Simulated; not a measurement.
Sheets of one type (P-3m1), PBE (plane waves, PAW); HSE06 gaps on those cells.

| layer | a (Å) | thickness (Å) | gap (eV) | IP (eV) |
|---|---|---|---|---|
| BaO | 4.423 | 2.83 | 1.53 | 2.62 |
| CaS | 4.690 | 2.96 | 3.73 | 5.52 |
| BaTe | 5.859 | 3.56 | 2.77 | 4.64 |
| BaS | [?] | [?] | [?] | [?] |

Problem. Complete the blanks.

Solution. 
- BaS, a (Å): 5.263
- BaS, thickness (Å): 3.11
- BaS, gap (eV): 2.75
- BaS, IP (eV): 4.13

All cells were relaxed under the symmetry of their starts (and spin orders); stability against distortions was not tested throughout. Scalar-relativistic: spin–orbit coupling is off unless named, which matters more the heavier the elements. Constructed layers (a layer type filled with these elements): BaO, P-3m1 layer; CaS, P-3m1 layer; BaTe, P-3m1 layer; BaS, P-3m1 layer.

Potentials: the later of the program's two PAW sets.
